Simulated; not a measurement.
KNbO3 (tetragonal-perovskite type, space group P4mm)

```xyz
5
Lattice="3.9920 0.0000 0.0000 0.0000 3.9920 0.0000 0.0000 0.0000 4.2285" Properties=species:S:1:pos:R:3 pbc="T T T"
Nb     1.9960     1.9960     1.9410
K      0.0000     0.0000     3.9808
O      1.9960     1.9960     3.7732
O      1.9960     0.0000     1.7195
O      0.0000     1.9960     1.7195
```

Equation-of-state scan: isotropic scaling of the cell above, V₀ being its volume. The atoms relax within the cell's symmetry.

Calculation: PBE (plane waves to 420 eV, PAW, scalar-relativistic). k mesh 8×8×8 (Γ-centred), Fermi-Dirac smearing 0.05 eV. Energies are smeared free energies. Stress and pressure are positive under compression. With the shape held, the modulus is that of even scaling; a crystal free to change shape is softer. KNbO3 is run without spin polarisation. KNbO3 was relaxed with its symmetry unable to fall. The PAW data are the program's earlier set. This is a high-temperature form of KNbO3. The zero of ΔE is the relaxed starting cell.

The scan covers V/V₀ from 0.900 to 1.100 in 9 points.

Question: What is ΔE at V/V₀ = 0.900?

Answer: 66.2 meV/atom.

Question: What pressure does the cell carry at V/V₀ = 0.900?

Answer: 17.6 GPa.

Question: What is ΔE at V/V₀ = 1.100?

Answer: 43.2 meV/atom.

(A scan under strain: stresses follow from slopes of the energy per volume, elastic moduli from its curvatures.)
